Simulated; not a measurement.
Be₅Au:
Space group F-43m (No. 216); a = 6.010 Å, b = 6.010 Å, c = 6.010 Å, α = 90.00°, β = 90.00°, γ = 90.00°

```tsv
atom	site	symmetry	x	y	z
Be	16e	.3m	0.6247	0.6247	0.6247
Be	4c	-43m	0.2500	0.2500	0.2500
Au	4a	-43m	0.0000	0.0000	0.0000
```
(The calculation used a cell of 6 atoms; values per cell refer to that cell.)

Relaxed with LDA.

Task: Decompose the optical modes at the zone centre into irreducible representations, and say which are infrared and Raman allowed.

Result: Point group -43m: Γ_opt = A1 + E + T1 + 3T2. Infrared: T2. Raman: A1, E, T2.

Task: Assign frequencies (DFPT, DFT-LDA with PAW potentials).

Result: T2 232, T2 332, T1 351, E 550, T2 690, A1 831 cm⁻¹.

The first step of the workflow began from a Materials Project structure, measured or hypothetical; the Crystallography Open Database files this formula in space group No. 216, but the cells were not matched. Its standing as an ambient phase is unchecked. The cell was relaxed with LDA under the symmetry of its start; its stability against distortions is not shown here. As this level gives no gap, phonon frequencies hold no LO–TO term and depend on the k-mesh and smearing (Fermi–Dirac, 0.1 eV here). Scalar-relativistic: spin–orbit coupling is off unless named, which matters more the heavier the elements.

Potentials: the later of the program's two PAW sets.
